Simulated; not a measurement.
Computed with an electronic-structure code, DFT PBE, scalar-relativistic, plane waves, PAW. All cells share a 420 eV cutoff and Γ-centred k meshes spaced at most about 0.3 Å⁻¹ (about 0.25 or finer for metals, 2π included). No spin polarisation.

Temperature and zero-point effects are left out.

Two relaxed structures of CsTlSe2:

A. Space group P6_3/mmc (No. 194), hexagonal, a = 4.326 Å, c = 16.615 Å. Cs is surrounded by 6 Se at 3.62 Å; Tl has 6 Se at 2.93 Å; Se has 3 Tl at 2.93 Å and 3 Cs at 3.62 Å.

B. Space group P4/mmm (No. 123), tetragonal, a = 5.571 Å, c = 5.278 Å. Cs has 8 Se at 3.84 Å; Tl has 4 Se at 2.79 Å; around Se lie 2 Tl at 2.79 Å and 4 Cs at 3.84 Å.

Task: Which is lower in energy, and by how much?

Result: A is lower, by 78 meV/atom. A has space group P6_3/mmc (No. 194), 33.7 Å³/atom and a gap of 0.26 eV on its mesh; B has space group P4/mmm (No. 123), 40.9 Å³/atom and no gap. Counting Se atoms around Cs and Tl (those within 1.25 times the shortest such distance or 1.15 times the sum of covalent radii, 1.27 where that leaves under three), A has Cs 6, Tl 6 and B has Cs 8, Tl 4. The denser one is the lower, and pressure would at first widen the difference. Both come from invented guesses.

Spin–orbit coupling, which can matter for Tl, is left out. Kohn–Sham gaps at this level usually fall short of measured ones. The missing spin–orbit coupling can work the other way here. The zero gap of P4/mmm may come from the functional, which often closes small gaps. Cells relaxed within their symmetry can be saddle points.
